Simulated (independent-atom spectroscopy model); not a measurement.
# Angle-resolved photoemission from 2.9 nm BaTiO₃ on GaN

Model calculation of the angle-resolved photoelectron peak ratio of a uniform film on a substrate, with effective attenuation lengths from TPP-2M inelastic mean free paths (nominal band gaps) corrected for elastic scattering by the single-scattering albedo, Dirac-Hartree-Slater cross sections, magic-angle geometry in the dipole approximation. Angles are from the surface normal. Film BaTiO₃ (5.78 g/cm³) on GaN (6.15 g/cm³), photon energy 1486.7 eV, peaks Ba 3d5/2 (film) and Ga 2p3/2 (substrate).

Attenuation lengths: 1.20 nm for the film peak in the film, 0.731 nm for the substrate peak in the film and 0.707 nm in the substrate.

The ratio is R = R∞·[1 − exp(−d/(L_f cos θ))]/exp(−d/(L_s cos θ)), with L_f and L_s the first two lengths and R∞ = 0.6823 the ratio of the bulk signals, which holds the third.

```
emission angle (°)  film/substrate ratio
                 0                  32.8
                10                  35.0
                20                  42.9
                30                  62.4
                40                   116
                45                   180
```
